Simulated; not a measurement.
ZrN (rock salt)

```
ZrN
1.0
    0.00000     2.29307     2.29307
    2.29307     0.00000     2.29307
    2.29307     2.29307     0.00000
N Zr
1 1
Cartesian
  0.00000   0.00000   0.00000
  2.29307   2.29307   2.29307
```

Two-dimensional scan of atom 1 (N, nearest neighbour Zr at 2.293 Å; its periodic images, 3.2 Å or more away, move with it): u runs along (1.000, 0.000, 0.000), v along (0.000, 0.000, 1.000) (Cartesian). Cell and other atoms are fixed.

The numbers are results of r2SCAN (plane waves to 500 eV, PAW, scalar-relativistic), not measurements. k mesh 14×14×14 (Γ-centred), Fermi-Dirac smearing 0.05 eV. The energy includes the smearing's −TS. With partly filled bands, energies and forces of such displacements shift with the k mesh and the smearing. ZrN is run without spin polarisation. ZrN was relaxed with its symmetry unable to fall. ΔE is measured from the undisplaced structure. Axes are in Å.

### Question
What ΔE (meV/cell) does the calculation give at all points of the grid u = -0.340, -0.227, -0.113, 0.000, 0.113, 0.227, 0.340 by v = -0.340, -0.227, -0.113, 0.000, 0.113, 0.227, 0.340?

### Answer
ΔE (meV/cell), with u across and v down:

```
v \ u   -0.340  -0.227  -0.113  0.000  0.113  0.227  0.340
------  ------  ------  ------  -----  -----  -----  -----
-0.340    1166     878     704    650    704    878   1166
-0.227     878     532     337    275    337    532    878
-0.113     704     337     134     68    134    337    704
0.000      650     275      68      0     68    275    650
0.113      704     337     134     68    134    337    704
0.227      878     532     337    275    337    532    878
0.340     1166     878     704    650    704    878   1166
```

(For displaced atoms, the force is minus the slope of the energy, and its curvature is a force constant, which sets phonon frequencies.)
